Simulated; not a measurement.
Consider the following.

GaN:
```
CELL_PARAMETERS angstrom
      0.00000     2.13408     2.13408
      2.13408     0.00000     2.13408
      2.13408     2.13408     0.00000
ATOMIC_POSITIONS crystal
  Ga 0.00000 0.00000 0.00000
  N  0.50000 0.50000 0.50000
```

This is the PBE-relaxed structure.

Problem. All from the unnamed program at the PBE level (PAW), unless another level is named. Give the band gap.

Solution. 0.41 eV (indirect).

Problem. What about the smallest direct gap on the standard path?

Solution. 2.38 eV.

Problem. And the weight of the valence-edge state by species (Voronoi cells)?

Solution. N 90 %, Ga 10 %.

Problem. And the conduction-band minimum?

Solution. at X (3 equivalent valleys).

Problem. Give the valence-band maximum.

Solution. on the K–Γ line, 53 % of the way from K.

Problem. Give the weight of the conduction-edge state by species (Voronoi cells).

Solution. Ga 73 %, N 27 %.

Space group Fm-3m (rock salt). This is a known high-pressure phase of the composition, computed here at zero pressure and temperature. The PBE relaxation kept the symmetry of its start; whether a distortion lowers the energy is not shown. Spin–orbit coupling is left out wherever it is not named.

Potentials: the later of the program's two PAW sets.
